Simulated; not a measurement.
KRb2InCl6 (space group Fm-3m)

```xyz
10
Lattice="0.0000 5.4440 5.4440 5.4440 0.0000 5.4440 5.4440 5.4440 0.0000" Properties=species:S:1:pos:R:3 pbc="T T T"
K      5.4440     5.4440     5.4440
Rb     8.1661     8.1661     8.1661
Rb     2.7220     2.7220     2.7220
In     0.0000     0.0000     0.0000
Cl     2.5133     5.4440     5.4440
Cl     8.3748     5.4440     5.4440
Cl     5.4440     2.5133     5.4440
Cl     5.4440     8.3748     5.4440
Cl     5.4440     5.4440     2.5133
Cl     5.4440     5.4440     8.3748
```

E(V) scan at fixed shape, V₀ the volume above. The atoms relax within the cell's symmetry.

All values below come from r2SCAN (plane waves to 500 eV, PAW, scalar-relativistic). k mesh 5×5×5 (Γ-centred), Fermi-Dirac smearing 0.05 eV. Energies are smeared free energies. Compression counts positive. KRb2InCl6 was relaxed with its symmetry unable to fall. This structure of KRb2InCl6 comes from the Materials Project and wasn't matched to a measured cell, so whether it has been observed is unchecked. ΔE is measured from the relaxed starting cell.

Question: What ΔE (meV/atom) and P (GPa) does the calculation give at V/V₀ = 0.988, 1.012, 1.024, 1.036, 1.048?

Answer: 
```
V/V₀   ΔE (meV/atom)  P (GPa)
-----  -------------  -------
0.988            0.3     0.24
1.012            0.3    -0.24
1.024            1.1    -0.45
1.036            2.5    -0.65
1.048            4.3    -0.83
```

(Under strain, the slope of the energy per volume gives the stress and its curvature an elastic modulus.)
